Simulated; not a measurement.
A generator proposed this cell of NbVB₄.

```xyz
6
Lattice="3.2990 0.0000 0.0000 -1.6495 2.8570 0.0000 0.0000 0.0000 6.2531" Properties=species:S:1:pos:R:3 pbc="T T T"
Nb    0.0000    0.0000    1.4456
V     0.0000    1.9047    4.2802
B     2.3236    0.5631    0.2405
B     1.6495    1.7308    0.2405
B     0.9754    0.5631    0.2405
B     0.0000    1.9047    1.0316
```

Method: DFT PBE, scalar-relativistic, plane waves, PAW. Plane waves to 420 eV, a k mesh through Γ of 6×6×4 on the computed 6-atom cell and Gaussian smearing (0.10 eV); collinear spin from starting moments 0.0 2.0 0.0 0.0 0.0 0.0 μB.

Formation energies are uncorrected and refer to the elements' standard structures at the same level.

Question: How far from equilibrium is it?

Answer: The pressure is 137.4 GPa (the mean over three directions, positive in compression), the largest force is 39.39 eV/Å, and the energy is +3.98 eV/atom against the elements. The shortest distance is 1.35 Å, so close that the PAW spheres overlap strongly and these values are rough.

Question: How much does it gain on relaxing, and where does it end?

Answer: Relaxing gains about 3.6 eV/atom (the start's value is from the coarse mesh, so the gain is rough) in 17 ionic steps and ends at +0.40 eV/atom on the finer mesh. The symmetry stays P3m1 (No. 156). The volume per atom grows by 1.0 %, from 9.8 to 9.9 Å³. The shortest distance goes from 1.35 Å (B–B) to 1.69 Å (B–B). Conventional cell: a = 3.399 Å, c = 5.950 Å. Nb is surrounded by 6 B at 2.40–2.48 Å and 3 V at 2.86 Å; around V lie 6 B at 2.33 Å, 1 B at 2.48 Å and 3 Nb at 2.86 Å; B on a site of symmetry m is surrounded by 4 B at 1.69–1.71 Å, 2 B at 1.92 Å, 2 V at 2.33 Å and 1 Nb at 2.48 Å; 1 more site not described.

The last run used a 12×12×6 mesh (in the run's order of axes) for its 6-atom cell and Gaussian smearing of 0.10 eV. Trial moments died out on the coarse mesh, so the last step has no spin; another magnetic start might hold. The relaxation can't lower the symmetry of the start. A structure relaxed within its symmetry needn't be a true minimum. Another cell of NbVB4 relaxed alike but with spin, in P6/mmm (a Materials Project cell), lies 1.13 eV/atom lower, so this cell isn't the stable form at this level.

Wall-clock times with 6 atoms in the input, where recorded: PBE single point, 5 s; PBE cell relaxation (3 runs), 23 to 33 s each. They ran on one thread of AMD EPYC 9R45 (Zen 5). Launch command: `dft run input.yaml --threads 1 --pin off --max-ram 2560MiB --backend cpu --events-out ev --progress --plain --runs-dir out`. The times give a sense of scale, and aren't a controlled comparison. The hosts were shared, and the program was a development build.
